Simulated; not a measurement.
Crystals of one structure type (rock salt), relaxed and computed with PBEsol in a plane-wave PAW code.

```tsv
crystal	a (Å)	ΔH_f (eV/atom)	highest Γ mode, no LO–TO term (cm⁻¹)	B₀ by P(V) fit (GPa)
ZrN	4.553	-1.92	499	268
ZrMo	5.422	1.01	236	126
ZrRu	5.287	0.10	170	154
ZrAg	5.584	0.46	156	103
ZrTa	5.575	1.18	206	105
ZrIr	5.363	-0.43	158	170
```

Typed or built starts, not in the databases checked: ZrMo, rock salt; ZrRu, rock salt; ZrAg, rock salt; ZrTa, rock salt; ZrIr, rock salt. Unstable against the elements at this level (ΔH_f above zero): ZrMo, ZrRu, ZrAg and ZrTa. The negative ΔH_f of ZrIr doesn't make rock salt its stable structure; other structures of these compounds were not compared here. All cells were relaxed under the symmetry of their starts (and spin orders); stability against distortions was not tested throughout. Named crystals with no word on spin ran without spin polarisation. Spin–orbit coupling is left out wherever it is not named.

Potentials: the earlier of the program's two PAW sets. The files were generated under PBE; for other functionals the program regenerates the frozen cores, and for LDA and PBEsol the local potential too.

Formation energies count from the lowest solids of the elements computed at the same level, not from gases.
